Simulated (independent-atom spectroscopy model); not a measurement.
# Electron backscattering and penetration of K₃YV₂O₈

Material: K₃YV₂O₈, density 3.16 g/cm³ (from a cell in the Crystallography Open Database). Simulated by single-scattering Monte Carlo in a thick homogeneous target (6000 tracks per energy, so values carry statistical noise): Dirac partial-wave elastic cross sections of free atoms and continuous slowing down by the Joy-Luo formula, without straggling or secondary electrons. Tracks are followed down to 3 % of the beam energy or 100 eV, whichever is larger.

Beam tilt 30° from the normal.

```
beam (keV)  backscatter coefficient  mean exit energy / beam energy  depth holding 99 % of tracks (nm)  median deposition depth (nm)  radius holding 90 % of exits (nm)
         3                     0.26                            0.66                                120                            38                                 71
        20                     0.27                            0.67                               2700                           880                               1700
        25                     0.27                            0.66                               4000                          1300                               2500
```

Run: 1.6 s of CPU time on 1 thread of Intel(R) Xeon(R) Processor @ 2.60GHz (shared host), peak memory 0.87 GiB.
